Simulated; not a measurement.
A starting guess for Ru:

```xyz
4
Lattice="2.7000 0.0000 0.0000 -1.3500 2.3383 0.0000 0.0000 0.0000 8.8182" Properties=species:S:1:pos:R:3 pbc="T T T"
Ru     0.0000     0.0000     0.0000
Ru     1.3500     0.7794     2.2045
Ru     0.0000     0.0000     4.4091
Ru     0.0000     1.5588     6.6136
```

**Question.** What pressure does r²SCAN (plane waves, PAW) find here?

**Answer.** -8.5 GPa.

**Question.** Cell and atoms are relaxed under the start's symmetry. What changes?

**Answer.** The volume shrinks by 2.7 % and the energy changes by -14 meV/atom; space group P6_3/mmc. Structure at the end of this first relaxation, on a coarse k-mesh:
```xyz
4
Lattice="2.6909 0.0000 0.0000 -1.3455 2.3304 0.0000 0.0000 0.0000 8.6399" Properties=species:S:1:pos:R:3 pbc="T T T"
Ru     0.0000     0.0000     0.0000
Ru     1.3455     0.7768     2.1600
Ru     0.0000     0.0000     4.3200
Ru     0.0000     1.5536     6.4799
```

The start of the workflow was typed in or built on a structure type. Its sites differ from those of the usual phase in this space group: another stacking or structure type. The cell was relaxed with r²SCAN under the symmetry of its start; whether a distortion lowers the energy is not shown. The run is not spin-polarised.

Potentials: the later of the program's two PAW sets.
